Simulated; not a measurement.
Data:

TlF:
```yaml
crystal:
  lattice:
    - [6.17303, 0.00000, 0.00000]
    - [0.00000, 5.61208, 0.00000]
    - [0.00000, 0.00000, 5.19053]
  atoms:
    - { symbol: Tl, position: [0.25194, 0.50608, 0.25000] }
    - { symbol: Tl, position: [0.74806, 0.49392, 0.75000] }
    - { symbol: Tl, position: [0.25194, 0.99392, 0.75000] }
    - { symbol: Tl, position: [0.74806, 0.00608, 0.25000] }
    - { symbol: F, position: [0.86104, 0.57236, 0.25000] }
    - { symbol: F, position: [0.13896, 0.42764, 0.75000] }
    - { symbol: F, position: [0.86104, 0.92764, 0.75000] }
    - { symbol: F, position: [0.13896, 0.07236, 0.25000] }
```

This is the r²SCAN+D4-relaxed structure. Tensor components refer to the Cartesian frame of this cell.

Task: All from the unnamed program at the r²SCAN+D4 level (PAW), unless another level is named. Estimate the HSE06 gap on the r²SCAN+D4 cell.

Result: 3.94 eV.

Task: Give the band gap.

Result: 3.45 eV (indirect).

Task: What about the gap with spin–orbit coupling?

Result: 3.29 eV.

Task: Give the conduction-band minimum.

Result: off the standard path, at k = (-0.500, 0.448, 0.417).

Task: What about the weight of the valence-edge state by species (Voronoi cells)?

Result: Tl 58 %, F 42 %.

Space group Pbcm. The workflow started from a Materials Project entry (that database holds measured and hypothetical structures alike); the Crystallography Open Database files this formula in space group No. 57, but the cells were not matched. Whether it is the stable phase at ambient conditions was not checked. Symmetry was held in the r²SCAN+D4 relaxation; its stability against distortions is not shown here. Spin–orbit coupling is left out wherever it is not named.

Potentials: the earlier of the program's two PAW sets.
